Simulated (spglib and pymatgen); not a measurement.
Space group P6₃/mmc (No. 194); a = 4.1499 Å, b = 4.1499 Å, c = 7.3265 Å, α = 90.00°, β = 90.00°, γ = 120.00°

```
atom  site  symmetry       x       y       z
----  ----  --------  ------  ------  ------
La      2c      -6m2  0.3333  0.6667  0.2500
F       4f       3m.  0.6667  0.3333  0.0800
F       2b      -6m2  0.0000  0.0000  0.2500
```

The cell is strained by -3 % along [001]; perpendicular directions and fractional coordinates are kept.

### Question
Which space group has the crystal after this change?

### Answer
Hexagonal, point group 6/mmm (order 24, from 24), Pearson symbol hP8. Geometry alone; nothing is said of energy. Sites in one of the equivalent settings:

Space group P6₃/mmc (No. 194); a = b = 4.150 Å, c = 7.107 Å, α = β = 90.00°, γ = 120.00°

| atom | site | symmetry | x | y | z |
|---|---|---|---|---|---|
| La | 2c | -6m2 | 0.3333 | 0.6667 | 0.2500 |
| F | 4f | 3m. | 0.6667 | 0.3333 | 0.0800 |
| F | 2b | -6m2 | 0.0000 | 0.0000 | 0.2500 |

Coordinates from mp-8354 of the Materials Project (computed, not measured). By spglib and pymatgen, symprec 0.01 Å.
